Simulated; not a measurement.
Input file for the program:

Input:
```yaml
crystal:
  lattice:
    - [1.5674130092, 0.9049463228, 5.1033123171]
    - [-1.5674130092, 0.9049463228, 5.1033123171]
    - [0.0, -1.8098926456, 5.1033123171]
  atoms:
    - { symbol: Al, position: [0.0052549674, 0.0052549674, 0.0052549674] }
    - { symbol: N, position: [0.8728526339, 0.8728526339, 0.8728526339] }
    - { symbol: Si, position: [0.493022282, 0.493022282, 0.493022282] }
    - { symbol: C, position: [0.3788371167, 0.3788371167, 0.3788371167] }
kpoints:
  mp_grid: { grid: [15, 15, 15] }
basis: { xc_grid: 2 }
hamiltonian:
  xc: pbe
  pseudopotentials: { paw: { folder: ./paw }, kind: paw }
scf:
  occupations: { method: gaussian, width: 0.05 }
relax:
  f_tol: 0.01
  max_steps: 60
  cell: { stress_tol: 0.03 }
output: { eigenvalues: true }
```

Output (shortened):

```
basis.fft_grid_basis auto: the FFT boxes are laid along the combinations [[1, 0, -1], [0, 1, -1], [0, 0, 1]] of the cell's own vectors, 3.135, 3.135 and 5.415 …
Pseudopotential: Al, paw, valence charge 3
Pseudopotential: N, paw, valence charge 5
Pseudopotential: Si, paw, valence charge 4
Pseudopotential: C, paw, valence charge 4
Functional definition: PBE
Crystal: 4 atoms, lattice volume = 43.432 Å³
Basis set: ecut = 420 eV, 833 PW (Γ), FFT grids on a1−a3, a2−a3, a3, exchange–correlation on 48×48×80 points (8 copies of the dense FFT grid, shifted against one another)
Bands: 12, of which v1, the nominal top of the filled ones, is band 8 counted from 1 (7 counted from 0)
Symmetry: 6 space group operations
Space group: R3m (ITA 160), of the structure as read, at distance tolerance 3.5e-5 Å
k-points: 344 of 3375 (time reversal used)
SCF iter   1: F=—  HF=-1814.767226 eV  |F-HF|=—  |Δ(HF+E_count)|=         —  Δρ=1.48e-1  dr2=1.61e1  ethr=3.10e-3  ⟨swp⟩=6.2  Hψ=28421  notcnv=0
preconditioner: auto → none
SCF iter   2: F=—  HF=-1809.820089 eV  |F-HF|=—  |Δ(HF+E_count)|=    4.95e0  Δρ=3.66e-2  dr2=8.55e-1  ethr=3.10e-3  ⟨swp⟩=4.6  Hψ=13537  notcnv=0
SCF iter   3: F=—  HF=-1809.570097 eV  |F-HF|=—  |Δ(HF+E_count)|=   2.50e-1  Δρ=1.23e-2  dr2=3.37e-2  ethr=3.10e-3  ⟨swp⟩=3.4  Hψ=9644  notcnv=0
SCF iter   4: F=—  HF=-1809.568201 eV  |F-HF|=—  |Δ(HF+E_count)|=   1.90e-3  Δρ=2.28e-3  dr2=1.25e-3  ethr=2.11e-4  ⟨swp⟩=2.7  Hψ=9224  notcnv=0
SCF iter   5: F=—  HF=-1809.568436 eV  |F-HF|=—  |Δ(HF+E_count)|=   2.35e-4  Δρ=2.68e-4  dr2=5.48e-5  ethr=7.80e-6  ⟨swp⟩=2.5  Hψ=6729  notcnv=0
SCF iter   6: F=—  HF=-1809.568453 eV  |F-HF|=—  |Δ(HF+E_count)|=   1.68e-5  Δρ=7.32e-5  dr2=5.66e-6  ethr=3.42e-7  ⟨swp⟩=2.4  Hψ=5975  notcnv=0
SCF iter   7: F=—  HF=-1809.568451 eV  |F-HF|=—  |Δ(HF+E_count)|=   1.36e-6  Δρ=2.03e-5  dr2=3.32e-7  ethr=3.54e-8  ⟨swp⟩=2.1  Hψ=5991  notcnv=0
SCF iter   8: F=-1809.568451 eV  HF=-1809.568451 eV  |F-HF|=6.93e-9  |Δ(HF+E_count)|=   2.56e-8  Δρ=6.05e-6  dr2=8.94e-9  ethr=6.25e-10  ⟨swp⟩=7.0  Hψ=25604  notcnv=0
SCF 1 converged in 8 iterations: F = -1809.568451 eV  dr2 = 8.94e-9
relax step   1: F+E_penalty+E_count = -1809.56845113 eV  Δ(F+E_penalty+E_count) = +0.000e0 eV  max|allowed force component| = 3.328e-3 eV/Å  Δτ_max = 0.0000 Å  P = +0.020 GPa  Ω = 43.432 Å³  (8 SCF iters, dr2 threshold 1.00e-7 eV, accepted)
Crystal: 4 atoms, lattice volume = 43.432 Å³
iter 1 solved again at ethr=3.40e-7 eV; its pass at ethr=3.10e-3 eV (dr2=5.44e-5 eV) is discarded
SCF iter   1: F=—  HF=-1809.568428 eV  |F-HF|=—  |Δ(HF+E_count)|=         —  Δρ=7.40e-6  dr2=1.50e-8  ethr=3.40e-7  ⟨swp⟩=3.1  Hψ=42299  notcnv=0
preconditioner: auto → none
SCF iter   2: F=—  HF=-1809.568451 eV  |F-HF|=—  |Δ(HF+E_count)|=   2.34e-5  Δρ=3.86e-6  dr2=5.57e-9  ethr=9.35e-11  ⟨swp⟩=3.4  Hψ=8735  notcnv=0
SCF iter   3: F=—  HF=-1809.568451 eV  |F-HF|=—  |Δ(HF+E_count)|=   1.45e-9  Δρ=2.00e-6  dr2=8.79e-10  ethr=3.48e-11  ⟨swp⟩=2.2  Hψ=6171  notcnv=0
SCF iter   4: F=—  HF=-1809.568451 eV  |F-HF|=—  |Δ(HF+E_count)|=  8.63e-10  Δρ=8.21e-7  dr2=1.43e-10  ethr=5.50e-12  ⟨swp⟩=2.3  Hψ=6389  notcnv=0
iter 5 did not close the SCF: its close was put off for the readings that it lacked (scf_convergence_deferred on its scf_iter line)
SCF iter   5: F=-1809.568451 eV  HF=-1809.568451 eV  |F-HF|=4.55e-13  |Δ(HF+E_count)|=  2.25e-10  Δρ=1.15e-7  dr2=6.46e-12  ethr=1.00e-12  ⟨swp⟩=2.1  Hψ=6680  notcnv=0
SCF iter   6: F=-1809.568451 eV  HF=-1809.568451 eV  |F-HF|=1.59e-12  |Δ(HF+E_count)|=  3.41e-12  Δρ=6.40e-8  dr2=1.69e-12  ethr=1.00e-12  ⟨swp⟩=4.1  Hψ=17243  notcnv=0
SCF 2 converged in 6 iterations: F = -1809.568451 eV  dr2 = 1.69e-12
relax step   2: F+E_penalty+E_count = -1809.56845113 eV  Δ(F+E_penalty+E_count) = -2.080e-9 eV  max|allowed force component| = 3.327e-3 eV/Å  Δτ_max = 0.0000 Å  P = +0.020 GPa  Ω = 43.432 Å³  stress off target by 2.95e-2 GPa  SCF on the basis re-selected at …
basis re-selected at this cell: Δ(F+E_penalty+E_count) = -2.080e-9 eV, ΔP = +0.000 GPa vs the last step
the relaxation is at rest under the 6 symmetry operations that the run kept from its start: a minimum is not shown …
SCF converged after 6 iterations
Free energy (F): -1809.568451 eV
Harris-Foulkes:  -1809.568451 eV  (|F-HF|=1.59e-12)
Internal energy: -1809.568430 eV  (E = F + TS)
E sigma→0 (E₀):  -1809.568441 eV
Entropy (-TS):   -0.000021 eV (-0.005 meV/atom)
Fermi energy:    9.413077 eV
--- Per-component energies (eV) ---
  E_band       = 35.751542
  E_kinetic    = 286.543724
  E_local      = -322.137744  (includes V_loc(G=0)·N_el)
  E_nonlocal   = 89.538695
  E_hartree    = 114.366287
  E_xc         = -203.365318
  E_vxc        = -213.893019  (∫ρ·V_xc dr)
  E_paw        = -1209.068448  (= ΣΔE_a)
  E_vpaw       = -33.033613  (= ΣTr[D̂ρ^β])
  E_aug_tail   = 0.000913  (compensation charges beyond the density's cutoff)
  E_ewald      = -565.446539
  E_smearing   = -0.000021  (= −TS)
  E_closure    =  0.000000  (closes the sum)
  Σ components = -1809.568451   (vs F -1809.568451, Δ=0.00e0)
  [band-id]    e_kinetic+e_local+e_nonlocal+2·e_hartree+e_vxc+e_vpaw+e_augmentation_tail = 35.751530   (vs E_band 35.751542, Δ=-1.23e-5)
--- Forces (eV/Å), atoms counted from 1 ---
  atom   1  Al     0.00000000     0.00000000    -0.00332842
  atom   2  N      0.00000000     0.00000000     0.00133773
  atom   3  Si     0.00000000     0.00000000     0.00256001
  atom   4  C      0.00000000     0.00000000    -0.00057470
  max |Σ_I F_I| component: 5.38e-6 eV/Å
--- Stress (GPa, compression-positive) ---
        0.015091       0.000000       0.000000
        0.000000       0.015091       0.000000
        0.000000       0.000000       0.029480
  P = ⅓ Tr σ = 0.0199 GPa (0.199 kbar)
--- Band table (eV; the first three rows and the last of 344) ---
  k-point 0: bands = ["-8.7959", "-3.0929", "0.6859", "5.1116", "5.1116", "7.3462", "9.3482", "9.3482", "9.7306", "14.8606", "14.8606", "15.0898"]
  k-point 1: bands = ["-8.7386", "-3.0487", "0.7620", "4.7596", "5.0471", "7.3006", "9.0077", "9.2775", "10.0878", "14.4120", "15.0072", "15.4693"]
  k-point 2: bands = ["-8.5699", "-2.9210", "0.9840", "3.9439", "4.8729", "7.1265", "8.2461", "9.0863", "10.8165", "13.7578", "15.4126", "16.0450"]
  k-point 343: bands = ["-8.6276", "-3.8367", "3.5326", "4.0194", "5.0417", "5.0530", "8.9615", "9.1861", "10.9606", "14.8422", "15.4717", "15.5545"]
--- Relaxed structure (1 steps of the walk, 1 accepted, 1 SCFs on fresh bases) ---
  F+E_penalty+E_count = -1809.56845113 eV   max|allowed force component| = 3.327e-3 eV/Å   (the final SCF, on the basis selected at the relaxed cell)
  cell:  # Å, volume = 43.4320 Å³
    - [1.5674130092061132, 0.9049463227964706, 5.1033123171]
    - [-1.5674130092061132, 0.9049463227964706, 5.1033123171]
    - [0.0, -1.8098926455929412, 5.1033123171]
  atoms:
    - { symbol: Al, position: [0.005254967399999999, 0.005254967399999999, 0.005254967399999999] }
    - { symbol: N, position: [0.8728526338999998, 0.8728526338999998, 0.8728526338999998] }
    - { symbol: Si, position: [0.49302228199999987, 0.49302228199999987, 0.49302228199999987] }
    - { symbol: C, position: [0.3788371166999999, 0.3788371166999999, 0.3788371166999999] }
```

Cost: about 80 core-seconds (a rough figure) on shared cores.

The start of the workflow was typed in or built on a structure type; neither database checked (COD, Materials Project) lists it. Its standing as an ambient phase is unchecked. Symmetry was held in the PBE relaxation; whether a distortion lowers the energy is not shown.

Potentials: the earlier of the program's two PAW sets.

The program is a plane-wave DFT code.
